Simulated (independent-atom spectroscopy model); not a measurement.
**LuHg: neutron scattering length density**

Material: LuHg, density 13.29 g/cm³ (from a cell in the Crystallography Open Database). Calculated from tabulated bound coherent scattering lengths (real part) and cross sections, with absorption scaled as 1/v; nuclear scattering only. The compound holds a resonant absorber, so the scattering length and the 1/v rule are uncertain.

Wavelength 4.75 Å.

| Property | Result |
| --- | --- |
| Scattering length density | 4.22 × 10⁻⁶ Å⁻² |
| Absorption coefficient | 25.1 cm⁻¹ |
| Incoherent coefficient | 0.156 cm⁻¹ |
| N × coherent cross section (no crystal structure) | 0.570 cm⁻¹ |
| 1/e length, absorption and incoherent | 0.396 mm |
| X-ray scattering length density at Cu Kα (rₑNΣf₁, Henke) | 84.3 × 10⁻⁶ Å⁻² |
